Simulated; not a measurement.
**SiC with Sr replacing Si: gradients before and after relaxing the atoms**

Start: a supercell of SiC (wurtzite type, P6_3mc) built from an entry of the Crystallography Open Database (COD), with all atoms left at the host's positions.

```
Sr Si C
1.0
     6.15200    0.00000    0.00000
    -4.61400    7.99168    0.00000
     0.00000    0.00000   10.09600
Sr Si C
1 23 24
Direct
  0.16667 0.22222 0.00000
  0.16667 0.22222 0.50000
  0.16667 0.55556 0.00000
  0.16667 0.55556 0.50000
  0.16667 0.88889 0.00000
  0.16667 0.88889 0.50000
  0.66667 0.22222 0.00000
  0.66667 0.22222 0.50000
  0.66667 0.55556 0.00000
  0.66667 0.55556 0.50000
  0.66667 0.88889 0.00000
  0.66667 0.88889 0.50000
  0.33333 0.11111 0.25000
  0.33333 0.11111 0.75000
  0.33333 0.44444 0.25000
  0.33333 0.44444 0.75000
  0.33333 0.77778 0.25000
  0.33333 0.77778 0.75000
  0.83333 0.11111 0.25000
  0.83333 0.11111 0.75000
  0.83333 0.44444 0.25000
  0.83333 0.44444 0.75000
  0.83333 0.77778 0.25000
  0.83333 0.77778 0.75000
  0.16667 0.22222 0.19250
  0.16667 0.22222 0.69250
  0.16667 0.55556 0.19250
  0.16667 0.55556 0.69250
  0.16667 0.88889 0.19250
  0.16667 0.88889 0.69250
  0.66667 0.22222 0.19250
  0.66667 0.22222 0.69250
  0.66667 0.55556 0.19250
  0.66667 0.55556 0.69250
  0.66667 0.88889 0.19250
  0.66667 0.88889 0.69250
  0.33333 0.11111 0.44250
  0.33333 0.11111 0.94250
  0.33333 0.44444 0.44250
  0.33333 0.44444 0.94250
  0.33333 0.77778 0.44250
  0.33333 0.77778 0.94250
  0.83333 0.11111 0.44250
  0.83333 0.11111 0.94250
  0.83333 0.44444 0.44250
  0.83333 0.44444 0.94250
  0.83333 0.77778 0.44250
  0.83333 0.77778 0.94250
```

Atoms are numbered from 1 in the order listed; like atoms form one site, named after its first atom.

All values are calculated (DFT, PBE, plane waves and PAW, scalar-relativistic, collinear spin, 420 eV cutoff, Γ-centred 4×3×2 k-points, Fermi–Dirac smearing 0.01 eV, cell charge -1), not measured. Start moments as typed (μB): 1 on each Sr, none on the rest.

The largest force at the start is 11 eV/Å. Relaxing the ions at fixed cell moves them by 0.472 Å at most (atom 44, C) and 0.133 Å rms.

```json
{"site": "Sr", "atom": "1", "moved (Å)": "0.072", "first shell before": "4 C at 1.87–1.94 Å", "first shell after": "4 C at 2.28–2.34 Å", "V_zz before (10²¹ V/m²)": "-16.94", "η before": "0.05"}
{"site": "Si3", "atom": "3", "moved (Å)": "0.022", "first shell before": "4 C at 1.87–1.94 Å", "first shell after": "4 C at 1.80–1.91 Å", "V_zz before (10²¹ V/m²)": "1.99", "η before": "0.22"}
{"site": "Si4", "atom": "4", "moved (Å)": "0.031", "first shell before": "4 C at 1.87–1.94 Å", "first shell after": "4 C at 1.86–1.89 Å", "V_zz before (10²¹ V/m²)": "1.58", "η before": "0.18"}
{"site": "Si7", "atom": "7", "moved (Å)": "0.049", "first shell before": "4 C at 1.87–1.94 Å", "first shell after": "4 C at 1.81–1.90 Å", "V_zz before (10²¹ V/m²)": "1.64", "η before": "0.55"}
{"site": "Si8", "atom": "8", "moved (Å)": "0.029", "first shell before": "4 C at 1.87–1.94 Å", "first shell after": "4 C at 1.85–1.88 Å", "V_zz before (10²¹ V/m²)": "1.59", "η before": "0.01"}
{"site": "Si9", "atom": "9", "moved (Å)": "0.072", "first shell before": "4 C at 1.87–1.94 Å", "first shell after": "4 C at 1.79–1.91 Å", "V_zz before (10²¹ V/m²)": "1.86", "η before": "0.19"}
{"site": "Si13", "atom": "13", "moved (Å)": "0.103", "first shell before": "4 C at 1.87–1.94 Å", "first shell after": "4 C at 1.80–1.90 Å", "V_zz before (10²¹ V/m²)": "1.62", "η before": "0.41"}
{"site": "Si14", "atom": "14", "moved (Å)": "0.072", "first shell before": "4 C at 1.87–1.94 Å", "first shell after": "4 C at 1.82–1.91 Å", "V_zz before (10²¹ V/m²)": "1.74", "η before": "0.15"}
{"site": "Si15", "atom": "15", "moved (Å)": "0.093", "first shell before": "4 C at 1.87–1.94 Å", "first shell after": "4 C at 1.80–1.90 Å", "V_zz before (10²¹ V/m²)": "1.65", "η before": "0.54"}
{"site": "Si16", "atom": "16", "moved (Å)": "0.067", "first shell before": "4 C at 1.87–1.94 Å", "first shell after": "4 C at 1.80–1.93 Å", "V_zz before (10²¹ V/m²)": "1.48", "η before": "0.28"}
{"site": "Si19", "atom": "19", "moved (Å)": "0.098", "first shell before": "4 C at 1.87–1.94 Å", "first shell after": "4 C at 1.80–1.90 Å", "V_zz before (10²¹ V/m²)": "1.62", "η before": "0.43"}
{"site": "Si20", "atom": "20", "moved (Å)": "0.077", "first shell before": "4 C at 1.87–1.94 Å", "first shell after": "4 C at 1.82–1.91 Å", "V_zz before (10²¹ V/m²)": "1.73", "η before": "0.16"}
{"site": "Si21", "atom": "21", "moved (Å)": "0.018", "first shell before": "4 C at 1.87–1.94 Å", "first shell after": "4 C at 1.88 Å", "V_zz before (10²¹ V/m²)": "1.80", "η before": "0.03"}
{"site": "C40", "atom": "40", "moved (Å)": "0.404", "first shell before": "1 Sr at 1.87 Å, 3 Si at 1.87–1.94 Å", "first shell after": "3 Si at 1.79–1.80 Å", "V_zz before (10²¹ V/m²)": "-1.05", "η before": "0.34"}
{"site": "C44", "atom": "44", "moved (Å)": "0.472", "first shell before": "3 Si at 1.87–1.94 Å, 1 Sr at 1.87 Å", "first shell after": "3 Si at 1.82 Å, 1 Sr at 2.29 Å", "V_zz before (10²¹ V/m²)": "0.56", "η before": "0.84"}
{"site": "C47", "atom": "47", "moved (Å)": "0.043", "first shell before": "4 Si at 1.87–1.94 Å", "first shell after": "4 Si at 1.88–1.89 Å", "V_zz before (10²¹ V/m²)": "0.20", "η before": "0.04"}
```

(1) What are V_zz and η after the relaxation?

Answers

(1) 

| site | atom | V_zz after | η after | change of V_zz |
| --- | --- | --- | --- | --- |
| Sr | 1 | -4.16 | 0.43 | +12.78 |
| Si3 | 3 | 2.49 | 0.33 | +0.50 |
| Si4 | 4 | 0.52 | 0.29 | – |
| Si7 | 7 | -2.03 | 0.34 | – |
| Si8 | 8 | -0.45 | 0.29 | -2.04 |
| Si9 | 9 | -2.48 | 0.51 | – |
| Si13 | 13 | -2.17 | 0.67 | – |
| Si14 | 14 | 0.92 | 0.49 | – |
| Si15 | 15 | -2.23 | 0.41 | – |
| Si16 | 16 | -1.72 | 0.56 | -3.20 |
| Si19 | 19 | -2.18 | 0.65 | – |
| Si20 | 20 | 1.02 | 0.57 | – |
| Si21 | 21 | 0.20 | 0.78 | -1.60 |
| C40 | 40 | -2.17 | 0.06 | -1.12 |
| C44 | 44 | 0.96 | 0.71 | +0.40 |
| C47 | 47 | 0.17 | 0.66 | -0.03 |

The largest change of V_zz along a kept axis is on Sr, from -16.94 to -4.16. Small gradients that grow severalfold: C42 (-0.41 to -1.41). In per cent, |V_zz| changes by -75 on Sr (all sites that start above 2). Where |V_zz| stays above 0.1 and the axes keep their order, η moves most on Si21, from 0.03 to 0.78. On Si3, C31, C29, C35, C27 (not all in the table) V_xx and V_yy change places (or their axes turn by over 50°), so the two values of η hide a larger change. V_zz changes sign on Si8 (axis turned by 26°), Si16 (axis turned by 18°), C32 (axis turned by 33°) (not all in the table). On Si9, Si14, Si20, Si15, Si7, Si19, Si13, Si4 and 10 more sites (not all in the table) the largest principal value lies along another axis in the second run, so the two V_zz can't be compared directly. The table leaves out 32 of the 48 sites, with |V_zz| up to 2.33; their tensors move by 1.79 at most along any direction. The statements above cover all sites. The electronic state changes along with the positions (a gap opens), so the changes aren't those of geometry alone. The host's own positions weren't relaxed first, so part of the change far from the defect can be the host's relaxation.

The defect repeats with the cell of 48 atoms, so it feels its images: sites between two images don't show the values beside a lone defect, and zeros or small values of η there can come from the images' arrangement. C and Si carry a gradient in the pure host already, so the values there aren't the defect's effect alone. A uniform background compensates the cell's charge. Without spin–orbit coupling (the program notes it for Sr) the gradients can shift by some per cent, and by up to a factor of two, as the program warns. The run lost most of its start moments on Sr; a state with other moments may lie lower.
Before: Forces reach 0.8 eV/Å even beyond 5.5 Å from the defect, so the host's positions may themselves be off equilibrium. The defect cell has no gap above 0.1 eV on its mesh, so the values can hang on the smearing and the k-mesh. The cell keeps the host's lattice, where the PBE pressure is 11 GPa (in a charged cell this depends on the convention for the mean potential). The neighbours have not yet relaxed around the defect (largest force 11 eV/Å), so the values at and beside it are those of a strained start, not of the defect in a real crystal.
After: With a gap of 0.5 eV on this mesh, small gradients can still move by 0.1 × 10²¹ V/m² or more as the k-mesh gets denser. The cell keeps the host's lattice, where the PBE pressure is 9 GPa (in a charged cell this depends on the convention for the mean potential).

Timing: of two timed runs behind this (inputs of 48 atoms), the shorter took 1.7 min of wall time and the longer 4.9 min, on 4 threads of Intel Xeon Platinum 8259CL (Skylake/Cascade Lake). Launch command: `dft run input.yaml --threads 4 --pin off --max-ram 8192MiB --backend cpu --events-out ev --progress --plain --runs-dir out`. The machines were shared with other jobs. The program was a development build.
